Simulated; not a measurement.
## A decomposition energy, worked out: SnPb2O3

These are results of DFT PBE, scalar-relativistic, plane waves, PAW, not measurements. Settings: cutoff 420 eV, Γ-centred meshes spaced at most about 0.3 Å⁻¹ (2π included), Gaussian smearing. No spin polarisation.

Energies over the elements count from the elements' standard structures at the same level (O₂ as a molecule), with no fitted energy shifts. The references include grey tin.

Temperature and zero-point effects are left out. Weakly bound directions are ill-defined at this level, which has no dispersion term (SnPb2O3 P-4m2, SnO P4/nmm). Spin–orbit coupling, which can matter for Pb, is left out.

A trial structure of SnPb2O3 (reached from: Ti2CuSb3 type (P-4m2); relaxed: space group P-4m2 (No. 115), a = 3.467 Å, c = 9.770 Å) has a formation energy of -0.881 eV/atom. At its composition the lowest mixture among the elements and 15 reference phases computed alike (others may be missing) consists of these:

```
             phase             source  ΔE_f (eV/atom)
        Pb (solid)            element          -0.007
      SnO (P4/nmm)                COD          -1.261
SnPb2O4 (P4_2/mbc)  Materials Project          -1.355
```

The lowest database cell of Pb (-0.007) lies slightly below the reference, hence the non-zero entry.

Question: Write the balanced decomposition and find its energy per atom, per formula unit and per mole of formula units.

Answer: Balancing Sn, Pb and O gives 3 SnPb2O3 → 2 Pb + SnO + 2 SnPb2O4. The left side holds 18 atoms, and the products take 2/18 (Pb), 2/18 (SnO) and 14/18 (SnPb2O4) of them. The mixture therefore lies at 2/18 × (-0.007) + 2/18 × (-1.261) + 14/18 × (-1.355) = -1.195 eV/atom. The reaction energy is -1.195 − (-0.881) = -0.314 eV/atom. Times 6 atoms that is -1.884 eV per SnPb2O3, and times 96.485 it is -182 kJ per mole of SnPb2O3. Decomposition is downhill, so the trial structure is unstable against this mixture.
